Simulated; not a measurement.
A starting guess for Zr:

```xyz
3
Lattice="5.0598 0.0000 0.0000 -2.5299 4.3819 0.0000 0.0000 0.0000 3.0985" Properties=species:S:1:pos:R:3 pbc="T T T"
Zr     0.0000     0.0000     0.0000
Zr     2.5299     1.4606     1.2910
Zr     0.0000     2.9213     1.8075
```

Task: What pressure and largest force component does plane-wave PAW r²SCAN find here?

Result: 1.1 GPa and 0.77 eV/Å.

Task: Cell and atoms are relaxed under the start's symmetry. What changes?

Result: The volume grows by 1.1 % and the energy changes by -77 meV/atom; space group P6/mmm (from P-3m1). Structure at the end of this first relaxation, on a coarse k-mesh:
```xyz
3
Lattice="5.0427 0.0000 0.0000 -2.5213 4.3671 0.0000 0.0000 0.0000 3.1529" Properties=species:S:1:pos:R:3 pbc="T T T"
Zr     0.0000     0.0000     0.0000
Zr     2.5213     1.4557     1.5764
Zr     0.0000     2.9114     1.5765
```

This is a known high-pressure phase of the composition, computed here at zero pressure and temperature. The cell was relaxed with r²SCAN under the symmetry of its start; whether a distortion lowers the energy is not shown. The run is not spin-polarised.

Potentials: the earlier of the program's two PAW sets. The files were generated under PBE; for other functionals the program regenerates the frozen cores, and for LDA and PBEsol the local potential too.
